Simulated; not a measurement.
The start is a relaxed ScF3 cell with one F and one Sc atom exchanged in a cell of 4 atoms. Cell shape, volume and atoms are optimised at zero target pressure with PBEsol (plane waves to 420 eV, PAW, scalar-relativistic). The first steps use a coarse 6×6×6 k-mesh.

Starting cell:
```yaml
crystal:
  lattice:
    - [4.02033, 0.00000, 0.00000]
    - [0.00000, 4.02033, 0.00000]
    - [0.00000, 0.00000, 4.02033]
  atoms:
    - { symbol: F, position: [0.00000, 0.00000, 0.00000] }
    - { symbol: F, position: [0.50000, 0.00000, 0.00000] }
    - { symbol: Sc, position: [0.00000, 0.50000, 0.00000] }
    - { symbol: F, position: [0.00000, 0.00000, 0.50000] }
```

Task: How much energy is released per atom?

Result: 0.65 eV/atom.

Task: How do the shortest distances between atoms change?

Result: The closest pairs of elements (up to four, under 3.6 Å), start → end: F–Sc 2.01 → 1.80 Å; F–F 2.01 → 2.29 Å.

Task: What band gap does the relaxed structure have at this level?

Result: 1.83 eV, indirect (valence top at Z, conduction bottom at Γ) (no spin-orbit coupling).

Task: What does it relax into? Give the structure.

Result: 
```cif
data_F3Sc
_chemical_formula_sum 'F3 Sc1'
_space_group_name_H-M_alt 'P4/mmm'
_space_group_IT_number 123
_space_group_name_Hall '-P 4 2'
_cell_length_a 4.57093
_cell_length_b 4.57093
_cell_length_c 3.60918
_cell_angle_alpha 90.000
_cell_angle_beta 90.000
_cell_angle_gamma 90.000
loop_
_atom_site_label
_atom_site_type_symbol
_atom_site_symmetry_multiplicity
_atom_site_Wyckoff_symbol
_atom_site_fract_x
_atom_site_fract_y
_atom_site_fract_z
_atom_site_occupancy
F1 F 1 a 0.00000 0.00000 0.00000 1
F2 F 2 f 0.00000 0.50000 0.00000 1
Sc1 Sc 1 b 0.00000 0.00000 0.50000 1
```

Final values are on a 7×7×9 k-mesh of the relaxed cell. No spin polarisation in the result.

The run could not lose the symmetry of its start.

All atoms sit on sites fixed by symmetry, so only the cell could relax.

The runs began from a structure in Materials Project; this end point is another cell, not compared with measured phases.
